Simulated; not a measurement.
**What moves the field gradients of RbSrSiHO4?**

Cell of run 1: a computed structure from the Materials Project (it need not be an observed phase).

Space group P2_1 (No. 4); a = 5.8567, b = 7.9137, c = 5.9049 Å, β = 119.25°.

| site | Wyckoff | site symmetry | x | y | z |
| --- | --- | --- | --- | --- | --- |
| Rb | 2a | 1 | 0.6403 | 0.2314 | 0.2817 |
| Sr | 2a | 1 | 0.9873 | 0.4845 | 0.9910 |
| Si | 2a | 1 | 0.3113 | 0.2456 | 0.6217 |
| H | 2a | 1 | 0.4922 | 0.0065 | 0.5390 |
| O9 | 2a | 1 | 0.1496 | 0.2383 | 0.7826 |
| O11 | 2a | 1 | 0.1217 | 0.2398 | 0.3047 |
| O13 | 2a | 1 | 0.5229 | 0.4023 | 0.7078 |
| O15 | 2a | 1 | 0.5090 | 0.0686 | 0.6985 |

One atom of each set is listed.

All runs are DFT with the program (plane waves and PAW, scalar-relativistic unless spin–orbit coupling is named, Γ-centred meshes, Fermi–Dirac smearing where given) in this cell.

Run 1: PBE, atoms as given; 420 eV, 4×3×4 k-points, smearing 0.02 eV.
Run 2: r2SCAN, atoms as given; 500 eV, 4×3×4 k-points, smearing 0.02 eV.
Run 3: PBE with spin–orbit coupling, atoms as given; 420 eV, 4×3×4 k-points, smearing 0.02 eV.

Task: What does each run give, and what moves the gradients most?

Result: 

```
run  Rb V_zz (η)   Sr V_zz (η)  O9 V_zz (η)  O15 V_zz (η)
  1  4.71 (0.97)  -7.08 (0.90)  4.92 (0.42)   9.79 (0.78)
  2  4.91 (0.98)  -7.24 (0.92)  4.84 (0.47)  10.10 (0.76)
  3  4.71 (0.97)  -7.08 (0.90)  4.92 (0.42)   9.79 (0.78)
```

V_zz in 10²¹ V/m²; 4 of the 8 sets of like atoms are followed. Against run 1, the gradient tensors on these sites move by at most 0.37 in run 2 (O15), 0.00 in run 3. Taken one at a time, the functional (r2SCAN with its higher cutoff) moves the tensors on these sites by up to 0.37 (largest principal value of the change, on O15), spin–orbit coupling by 0.00.

In run 2 the atoms aren't at the calculated equilibrium (largest force 0.51 eV/Å).

Time and hardware: 3 timed runs behind this (inputs of 16 atoms) needed 41 s to 6.5 min of wall time each, on one thread of Arm Neoverse V2. Launch command: `dft run input.yaml --threads 1 --pin off --max-ram 2560MiB --backend cpu --events-out ev --progress --plain --runs-dir out`. The hosts were shared with other jobs. The program was a development build.
